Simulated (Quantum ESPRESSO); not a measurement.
```
CELL_PARAMETERS angstrom
      7.54348     0.00000     0.00000
      0.00000     7.36769     0.00000
     -7.03567     0.00000     7.53522
ATOMIC_POSITIONS crystal
  K  0.50000 0.96726 0.25000
  K  0.50000 0.03274 0.75000
  K  0.00000 0.66191 0.25000
  K  0.00000 0.33809 0.75000
  H  0.23411 0.62808 0.05478
  H  0.76589 0.37192 0.94522
  H  0.76589 0.62808 0.44522
  H  0.23411 0.37192 0.55478
  H  0.66578 0.27729 0.10495
  H  0.33422 0.72271 0.89505
  H  0.33422 0.27729 0.39505
  H  0.66578 0.72271 0.60495
  P  0.50000 0.42578 0.25000
  P  0.50000 0.57422 0.75000
  P  0.00000 0.10709 0.25000
  P  0.00000 0.89291 0.75000
  O  0.47058 0.32005 0.11026
  O  0.52942 0.67995 0.88974
  O  0.52942 0.32005 0.38974
  O  0.47058 0.67995 0.61026
  O  0.27130 0.55916 0.15525
  O  0.72870 0.44084 0.84475
  O  0.72870 0.55916 0.34475
  O  0.27130 0.44084 0.65525
  O  0.78874 0.24789 0.09379
  O  0.21126 0.75211 0.90621
  O  0.21126 0.24789 0.40621
  O  0.78874 0.75211 0.59379
  O  0.09579 0.00382 0.18390
  O  0.90421 0.99618 0.81610
  O  0.90421 0.00382 0.31610
  O  0.09579 0.99618 0.68390
```
The geometry is a computed Materials Project entry, not a measured one. It is KP(HO2)2 in P2/c; whether this form has been observed was not checked. Stability against distortions was not tested. Forces on the atoms reach 0.38 eV/Å at this level.

A lattice sum over point charges, one formal value an element (K +1, P +5, H +1, O -2), with no Sternheimer factor, costs far less than a self-consistent run. Taken along the main axis of each site's self-consistent tensor, it gives:

```json
[
 {"site": "K1 (atoms 1, 2)", "V along that axis, point charges (a.u.)": "-0.034"},
 {"site": "K2 (atoms 3, 4)", "V along that axis, point charges (a.u.)": "0.000"},
 {"site": "H1 (atoms 5, 6, 7, 8)", "V along that axis, point charges (a.u.)": "-0.608"},
 {"site": "H2 (atoms 9, 10, 11, 12)", "V along that axis, point charges (a.u.)": "-0.606"},
 {"site": "P1 (atoms 13, 14)", "V along that axis, point charges (a.u.)": "-0.070"},
 {"site": "P2 (atoms 15, 16)", "V along that axis, point charges (a.u.)": "-0.100"},
 {"site": "O1 (atoms 17, 18, 19, 20)", "V along that axis, point charges (a.u.)": "0.383"},
 {"site": "O4 (atoms 29, 30, 31, 32)", "V along that axis, point charges (a.u.)": "0.393"}
]
```

**Question.** How do the values of the PAW reconstruction of the field gradient on a scalar-relativistic PBE ground state (a modified build of Quantum ESPRESSO, JTH datasets) compare?

**Answer.** 
| site | Vzz, PAW (a.u.) | PAW over point charges |
|---|---|---|
| K1 | -0.356 | 10 |
| K2 | 0.029 | – |
| H1 | 0.279 | -0.5 |
| H2 | 0.206 | -0.3 |
| P1 | -0.533 | 7.7 |
| P2 | -0.795 | 8.0 |
| O1 | 0.886 | 2.3 |
| O4 | 0.770 | 2.0 |
Along that axis the sign differs on H1, H2.  Cores are frozen. Against all-electron runs on small test molecules, this scheme's |Vzz| missed by +10 % on K, −3 to +1 % on H, −2 to +6 % on O. P had no test against all-electron runs. Where η passes 0.9 the sign of Vzz means little.
